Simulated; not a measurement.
CdS (zinc blende, F-43m) under volume change, PBE (plane waves, PAW), scaled uniformly.

| V (Å³/atom) | E − E(relaxed) (meV/atom) | P (GPa) | gap on the k-mesh (eV) |
|---|---|---|---|
| 23.680 | 41.9 | 6.25 | 1.24 |
| 24.460 | … | … | … |
| 25.241 | … | … | … |
| 26.021 | 0.0 | 0.00 | 1.04 |
| 26.802 | 3.7 | -1.47 | 0.98 |
| 27.583 | 14.0 | -2.72 | 0.91 |
| 28.363 | 29.9 | -3.78 | 0.85 |

What belongs in the gaps?


- 24.460, E − E(relaxed) (meV/atom): 17.5
- 24.460, P (GPa): 3.81
- 24.460, gap on the k-mesh (eV): 1.18
- 25.241, E − E(relaxed) (meV/atom): 4.1
- 25.241, P (GPa): 1.75
- 25.241, gap on the k-mesh (eV): 1.11

What does a third-order Birch–Murnaghan fit give for V₀, B₀ and B′?

V₀ = 26.02 Å³/atom, B₀ = 53.4 GPa, B′ = 4.6.

How does the gap respond to pressure near equilibrium?

dE_g/d ln V ≈ -2.2 eV, so dE_g/dP = −(dE_g/d ln V)/B₀ ≈ 41 meV/GPa (for the gap sampled on this mesh).

Symmetry was held in the PBE relaxation. Spin–orbit coupling is left out wherever it is not named.

Potentials: the later of the program's two PAW sets.
